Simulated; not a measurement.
PaCl2 in the fluorite structure

Method: PBE, scalar-relativistic; collinear spin; PAW, 420 eV, 10×10×10 k-mesh, Gaussian smearing of 0.05 eV. The datasets are the program's generated set soft_2.

```
Pa Cl
1.0
     0.00000    3.36727    3.36727
     3.36727    0.00000    3.36727
     3.36727    3.36727    0.00000
Pa Cl
1 2
Direct
  0.00000 0.00000 0.00000
  0.25000 0.25000 0.25000
  0.75000 0.75000 0.75000
```

The start was a prototype's sites filled with these elements, not a measured cell.

Magnetic state: ferromagnetic, site spin moments Pa 1.88; Cl 0.07 μB.

The geometry was relaxed with PBE and stays fixed; the gap of the first row includes a band path, the others are on their meshes. A negative pressure means that the level wants a smaller cell.

| level | k-mesh | gap (eV) | P (GPa) | largest spin moment (μB) | f electrons (Löwdin) |
| --- | --- | --- | --- | --- | --- |
| PBE | 10×10×10 | metal | 0.0 | 1.88 | 2.26 |

(1) What do the gap, the largest spin moment and the pressure become under PBEsol (10×10×10)?

(2) What do the gap, the largest spin moment and the pressure become under LDA (10×10×10)?

Answers:

(1) Gap zero (metallic), pressure -3.9 GPa, largest spin moment 1.85 μB.

(2) Gap zero (metallic), pressure -7.6 GPa, largest spin moment 1.32 μB.

**Why the levels differ.**

To first order a pressure P at this geometry moves the equilibrium volume by ΔV/V ≈ P/B0, with B0 = 49 GPa from PBE's equation of state: PBEsol −3.91/49.3 = −7.9 %, about 23.4 Å³/atom (from 25.45). These are estimates, not relaxations, and those over 6 % overshoot where the cell shrinks, since it stiffens.

The pressures rise from LDA over PBEsol to PBE. The gradient terms favour an uneven density and so weaken the binding; PBEsol's are smaller than PBE's, and LDA has none.

No row holds spin–orbit coupling, which matters for elements this heavy.

Without a U or exact exchange the f states pile up at the Fermi level, so the metal found here may be the functional's error. The run wasn't fully tested for a lower electronic state. No antiparallel order was tried.

Pressures are a third of the stress tensor's trace.

Timing: 10 of the runs behind this (inputs of 3 atoms) took 23 s to 2.6 min of wall time each (median 2.1 min), on 2 threads (processor not recorded). Of these: LDA single point, 26 s; PBEsol single point, 38 s; PBE single point (7 runs), 2 to 2.6 min each. The times give a sense of scale, and aren't a controlled comparison. The program was a development build.
